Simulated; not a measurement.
Migration: Na started in the widest void in zincblende BeSe, 65 atoms, charge +1

The calculation used an electronic-structure code, DFT, PBEsol, PAW, plane waves.

Command:

```sh
dft run in.yaml --threads 8 --pin off --max-ram 118750MiB --runs-dir r --events-out ev --progress --plain --backend cuda --devices 0,
```

The input less its lattice and atoms:

```yaml
crystal:
  symmetry: { detect: false }
kpoints:
  mp_grid: { grid: [1, 1, 1], shift: [0.25, 0.25, 0.25] }
hamiltonian:
  xc: pbesol
total_charge: 1
scf:
  occupations: { method: fermi_dirac, width: 0.01 }
neb:
  images: 5
  f_tol: 0.06
  max_iterations: 90
  relax_end_points: true
```

First end, relaxed:

```
Be Se Na
1.0
    10.25764    0.00000    0.00000
     0.00000   10.25764    0.00000
     0.00000    0.00000   10.25764
Be Se Na
32 32 1
Direct
  0.99952 0.99952 0.99893
  0.99799 0.99799 0.49849
  0.99800 0.49906 0.99740
  0.99755 0.50184 0.50125
  0.49908 0.99798 0.99740
  0.50182 0.99752 0.50126
  0.50185 0.50184 0.99696
  0.51071 0.51080 0.51009
  0.24758 0.24758 0.99674
  0.23944 0.23953 0.50903
  0.25043 0.75166 0.99739
  0.24791 0.75225 0.50130
  0.75167 0.25040 0.99739
  0.75227 0.24791 0.50130
  0.74995 0.74995 0.99914
  0.75190 0.75191 0.49870
  0.24762 0.99736 0.24704
  0.25040 0.99796 0.75110
  0.23950 0.50958 0.23897
  0.24796 0.50184 0.75164
  0.75168 0.99796 0.24982
  0.74995 0.99974 0.74936
  0.75223 0.50187 0.24735
  0.75192 0.49928 0.75132
  0.99731 0.24760 0.24701
  0.99799 0.25042 0.75109
  0.99798 0.75166 0.24984
  0.99972 0.74995 0.74935
  0.50959 0.23957 0.23885
  0.50186 0.24792 0.75170
  0.50187 0.75227 0.24734
  0.49927 0.75189 0.75131
  0.12478 0.12471 0.12420
  0.12016 0.12006 0.62973
  0.12013 0.63023 0.11957
  0.12507 0.62540 0.62489
  0.63028 0.12008 0.11960
  0.62546 0.12499 0.62489
  0.62545 0.62541 0.12448
  0.63081 0.63071 0.63024
  0.37490 0.37487 0.11795
  0.37546 0.37534 0.63130
  0.37523 0.87511 0.12382
  0.37529 0.87522 0.62554
  0.87515 0.37518 0.12382
  0.87533 0.37523 0.62552
  0.87520 0.87511 0.12428
  0.87535 0.87529 0.62508
  0.37492 0.11846 0.37436
  0.37523 0.12430 0.87461
  0.37544 0.63180 0.37486
  0.37530 0.62602 0.87472
  0.87517 0.12433 0.37467
  0.87519 0.12480 0.87463
  0.87529 0.62603 0.37473
  0.87537 0.62559 0.87479
  0.11852 0.37484 0.37435
  0.12440 0.37517 0.87459
  0.12439 0.87511 0.37467
  0.12484 0.87510 0.87464
  0.63186 0.37537 0.37489
  0.62611 0.37523 0.87473
  0.62610 0.87526 0.37473
  0.62566 0.87529 0.87478
  0.37539 0.37527 0.37480
```

The last end differs by the jump below and was relaxed too.

Atom 65 (Na) jumps. The converged band:

```csv
image,path length (Å),energy (eV),x of the mover (Å),y (Å),z (Å)
0,0.00,0.000,3.851,3.849,3.845
1,0.49,0.285,3.655,3.655,3.649
2,0.99,0.992,3.393,3.393,3.388
3,1.48,1.363,3.116,3.115,3.110
4,1.87,1.168,2.897,2.897,2.891
5,2.26,0.851,2.701,2.701,2.695
6,2.66,0.731,2.562,2.561,2.556
```

Highest image (3):

```xyz
65
Lattice="10.2576 0.0000 0.0000 0.0000 10.2576 0.0000 0.0000 0.0000 10.2576" Properties=species:S:1:pos:R:3 pbc="T T T"
Be    0.0322    0.0319    0.0263
Be   10.2265   10.2261    5.1176
Be   10.2265    5.1232   10.2206
Be   10.1406    5.2331    5.2275
Be    5.1235   10.2261   10.2206
Be    5.2334   10.1403    5.2275
Be    5.2334    5.2331   10.1347
Be    5.1105    5.1101    5.1046
Be    2.5873    2.5870   10.2026
Be    2.4796    2.4794    5.3366
Be    2.5722    7.7136   10.2243
Be    2.5498    7.6918    5.1312
Be    7.7140    2.5718   10.2243
Be    7.6921    2.5494    5.1312
Be    7.7164    7.7160   10.2460
Be    7.6813    7.6810    5.1281
Be    2.5874   10.2081    2.5815
Be    2.5722   10.2298    7.7081
Be    2.4797    5.3421    2.4738
Be    2.5498    5.1368    7.6863
Be    7.7140   10.2298    2.5663
Be    7.7164   10.2515    7.7105
Be    7.6922    5.1368    2.5439
Be    7.6813    5.1336    7.6754
Be   10.2085    2.5870    2.5814
Be   10.2302    2.5718    7.7081
Be   10.2302    7.7136    2.5663
Be   10.2519    7.7160    7.7105
Be    5.3425    2.4794    2.4737
Be    5.1371    2.5494    7.6862
Be    5.1371    7.6918    2.5438
Be    5.1340    7.6810    7.6754
Se    1.3401    1.3397    1.3342
Se    1.2160    1.2156    6.4745
Se    1.2160    6.4801    1.2101
Se    1.2747    6.4428    6.4373
Se    6.4804    1.2156    1.2101
Se    6.4432    1.2743    6.4373
Se    6.4432    6.4428    1.2688
Se    6.3925    6.3922    6.3866
Se    3.9561    3.9558    1.0617
Se    3.8344    3.8341    6.4120
Se    3.8547    8.9654    1.2685
Se    3.8464    8.9460    6.4304
Se    8.9657    3.8544    1.2685
Se    8.9464    3.8460    6.4304
Se    8.9993    8.9989    1.2780
Se    8.9639    8.9636    6.4145
Se    3.9561    1.0672    3.9502
Se    3.8547    1.2741    8.9598
Se    3.8344    6.4176    3.8285
Se    3.8464    6.4360    8.9405
Se    8.9657    1.2741    3.8488
Se    8.9993    1.2836    8.9934
Se    8.9464    6.4360    3.8405
Se    8.9639    6.4201    8.9580
Se    1.0676    3.9558    3.9502
Se    1.2744    3.8544    8.9598
Se    1.2744    8.9654    3.8488
Se    1.2839    8.9989    8.9934
Se    6.4179    3.8341    3.8285
Se    6.4363    3.8460    8.9404
Se    6.4363    8.9460    3.8405
Se    6.4204    8.9636    8.9580
Na    3.1158    3.1155    3.1099
```

Question: What are the barriers forward and back?

Answer: 1.363 eV forward and 0.632 eV back, at the single k point (¼, ¼, ¼) without its symmetry partners and without charge corrections. The two differ because the ends are different sites or relaxed into different distortions; from the lower end the barrier is the larger one. The one k point singles out an axis, so the ends can be distorted along it and jumps that symmetry makes equal can differ. 

Time: 32 s of wall time on one NVIDIA GB300 with 8 processor threads, on a host shared with other runs; peak host memory 2.7 GiB.
